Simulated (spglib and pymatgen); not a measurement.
Film: WO3, P4/nmm, origin choice 1 (No. 129), a = b = 5.3250 Å, c = 3.9445 Å, α = β = γ = 90.00°.

Substrate: TiO2, P4₂/mnm (No. 136), a = b = 4.5998 Å, c = 2.9592 Å, α = β = γ = 90.00°; face (110).

Problem. How well do low-index faces of WO3 match TiO2 (110)? Give a small common cell within about 3 % in length and 1 % in angle.

Solution. One answer among several that fit: lattice matching after Zur and McGill, cells up to 250 Å², about 3 % in length and 1 % in angle, strain as put on the film; geometry alone, chemistry at the interface ignored.

```json
[
 {"film face": "(001)", "film meshes": "none", "substrate meshes": "–", "area (Å²)": "–", "side 1 (Å)": "–", "side 2 (Å)": "–", "angle (°)": "–", "strain 1 (%)": "–", "strain 2 (%)": "–"},
 {"film face": "(100)", "film meshes": "9", "substrate meshes": "10", "area (Å²)": "192.5", "side 1 (Å)": "13.01", "side 2 (Å)": "16.16", "angle (°)": "66.3", "strain 1 (%)": "+0.3", "strain 2 (%)": "+1.5"},
 {"film face": "(110)", "film meshes": "none", "substrate meshes": "–", "area (Å²)": "–", "side 1 (Å)": "–", "side 2 (Å)": "–", "angle (°)": "–", "strain 1 (%)": "–", "strain 2 (%)": "–"},
 {"film face": "(101)", "film meshes": "4", "substrate meshes": "7", "area (Å²)": "134.8", "side 1 (Å)": "6.51", "side 2 (Å)": "20.71", "angle (°)": "90.0", "strain 1 (%)": "-1.8", "strain 2 (%)": "-2.7"}
]
```

TiO2: Coordinates from mp-2657 of the Materials Project (computed, not measured).

The structure is the DFT-relaxed one (GGA, GGA+U or r2SCAN) of Materials Project entry mp-19443. Worked out with spglib and pymatgen to 0.01 Å.
